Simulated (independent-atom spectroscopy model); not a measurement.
Simulated ion backscattering from a thin film (Rutherford cross sections with L'Ecuyer screening, mean atomic weights, no energy loss or resonances); ideal resolution, and atoms about as light as the ion give no peak. Conditions: 1.5 MeV ⁴He ions, scattering angle 150°.

Q: Which composition gives this spectrum?

| energy (keV) | relative intensity |
| --- | --- |
| 1185 | 13.3 |
| 1303 | 100.0 |

In this model the signal per atom, relative to the largest, is 0.398 for the peak at 1185, 1.00 for the peak at 1303.

A. CuPd₃
B. Cu₃Pd₂
C. CuPd
D. Cu₃Pd

A: A. Assignments: 1185 Cu, 1303 Pd. Intensity over signal per atom gives Cu 13.3/0.398 ≈ 33, Pd 100.0/1.00 ≈ 100, in the ratio 1 : 3.
